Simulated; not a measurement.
In plane-wave PAW r²SCAN, InPt₃ in the Cu3Au type structure (Pm-3m) relaxes to a = 4.014 Å. In has 12 nearest neighbours from 2.84 Å (cuboctahedral); Pt has 12 nearest neighbours from 2.84 Å (cuboctahedral). Against the elements it lies at -0.44 eV/atom, with no fitted shifts.

Electronic character: metallic (no gap).

The workflow started from a Materials Project entry (that database holds measured and hypothetical structures alike); the Crystallography Open Database files this formula in space group No. 221, but the cells were not matched. Whether it is the stable phase at ambient conditions was not checked. The cell was relaxed with r²SCAN under the symmetry of its start; its stability against distortions is not shown here. The run is not spin-polarised. The references are the lowest solids computed at this level, not always the standard phases. Spin–orbit coupling is left out wherever it is not named.

Potentials: the earlier of the program's two PAW sets. The files were generated under PBE; for other functionals the program regenerates the frozen cores, and for LDA and PBEsol the local potential too.
